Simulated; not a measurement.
A starting guess for Ga2PN:

```
CELL_PARAMETERS angstrom
      3.50782     0.00000     0.00000
     -1.75391     3.03786     0.00000
      0.00000     0.00000     5.71160
ATOMIC_POSITIONS crystal
  Ga 0.00000 0.00000 0.49908
  Ga 0.66667 0.33333 0.99908
  P  0.00000 0.00000 0.87592
  N  0.66667 0.33333 0.37592
```

Q: What pressure and largest force component does plane-wave PAW PBEsol find here?

A: 7.2 GPa and 3.88 eV/Å.

Q: Cell and atoms are relaxed under the start's symmetry. What changes?

A: The volume grows by 2.0 % and the energy changes by -210 meV/atom; space group P3m1. Structure at the end of this first relaxation, on a coarse k-mesh:
```
CELL_PARAMETERS angstrom
      3.50045     0.00000     0.00000
     -1.75022     3.03148     0.00000
      0.00000     0.00000     5.85117
ATOMIC_POSITIONS crystal
  Ga 0.00000 0.00000 0.46592
  Ga 0.66667 0.33333 0.04032
  P  0.00000 0.00000 0.86944
  N  0.66667 0.33333 0.37432
```

The start of the workflow was typed in or built on a structure type; neither database checked (COD, Materials Project) lists it. Its standing as an ambient phase is unchecked. The cell was relaxed with PBEsol under the symmetry of its start; its stability against distortions is not shown here.

Potentials: the later of the program's two PAW sets.
